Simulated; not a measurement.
NaGa4:
Space group I4/mmm (No. 139); a = 4.275 Å, b = 4.275 Å, c = 11.338 Å, α = 90.00°, β = 90.00°, γ = 90.00°

```
atom  site  symmetry       x       y       z
----  ----  --------  ------  ------  ------
Na      2a     4/mmm  0.0000  0.0000  0.0000
Ga      4d      -4m2  0.0000  0.5000  0.2500
Ga      4e       4mm  0.0000  0.0000  0.3894
```
(The calculation used a cell of 5 atoms; values per cell refer to that cell.)

This is the PBE-relaxed structure.

Q: All from DFT-PBE with PAW potentials, unless another level is named. Give the highest zone-centre frequency.

A: 233 cm⁻¹.

Q: What about the bulk modulus (Birch–Murnaghan fit)?

A: 39.3 GPa.

The workflow started from a Materials Project entry (that database holds measured and hypothetical structures alike); the Crystallography Open Database files this formula in space group No. 139, but the cells were not matched. Whether it is the stable phase at ambient conditions was not checked. Symmetry was held in the PBE relaxation; of distortions, only those at the zone centre were tested. As this level gives no gap, phonon frequencies hold no LO–TO term and depend on the k-mesh and smearing (Fermi–Dirac, 0.1 eV here). Axis ratios of metals converge slowly with the k-mesh, so a and c are less sure than the volume.

Potentials: the later of the program's two PAW sets.
